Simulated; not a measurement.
HgI:
```xyz
4
Lattice="-2.6271 2.6271 5.9003 2.6271 -2.6271 5.9003 2.6271 2.6271 -5.9003" Properties=species:S:1:pos:R:3 pbc="T T T"
Hg     0.0000     0.0000    10.4765
Hg     0.0000     0.0000     1.3240
I      0.0000     0.0000     7.7278
I      0.0000     0.0000     4.0728
```

Relaxed with PBE. Special points in fractions of this cell's reciprocal vectors: Γ (0.000, 0.000, 0.000); X (0.000, 0.000, 0.500); P (0.250, 0.250, 0.250); N (0.000, 0.500, 0.000); M (0.500, 0.500, -0.500); S (0.300, 0.700, -0.300); S0 (-0.300, 0.300, 0.300); R (-0.099, 0.099, 0.500); G (0.500, 0.500, -0.099).

Question: List the band energies nearest the valence-band maximum at these points for PBE (plane waves, PAW).

Answer: In eV from the valence-band maximum; about four levels below and three above (degenerate sets whole), none deeper than 8.9 eV; points with the same levels are listed once.

| k | below | above |
|---|---|---|
| Γ | -1.02 -1.02 -0.52 -0.52 | 3.21 4.77 4.77 |
| X | -1.55 -1.38 -0.85 -0.33 | 3.02 4.25 5.56 |
| P | -1.88 -1.88 -0.55 -0.55 -0.27 | 1.85 4.73 4.73 |
| N | -0.60 -0.47 -0.43 -0.15 | 2.28 3.45 4.37 |
| M | -1.48 -1.48 -0.72 -0.15 -0.15 | 2.65 5.11 5.75 |
| S | -0.93 -0.42 -0.29 -0.03 | 3.19 3.72 4.58 |
| R | -1.36 -1.22 -0.58 -0.31 | 3.02 3.88 5.56 |

Space group I4/mmm. The workflow started from a Materials Project entry (that database holds measured and hypothetical structures alike); the Crystallography Open Database files this formula in space group No. 139, but the cells were not matched. Its standing as an ambient phase is unchecked. Symmetry was held in the PBE relaxation; whether a distortion lowers the energy is not shown. The volume lies over 15 % above that of the usual cell of this phase: another minimum, or an error of the functional. A crystal of weakly bound molecules computed without a dispersion correction: the cell and the soft elastic constants depend strongly on that. Scalar-relativistic: spin–orbit coupling is off unless named, which matters more the heavier the elements.

Potentials: the later of the program's two PAW sets.
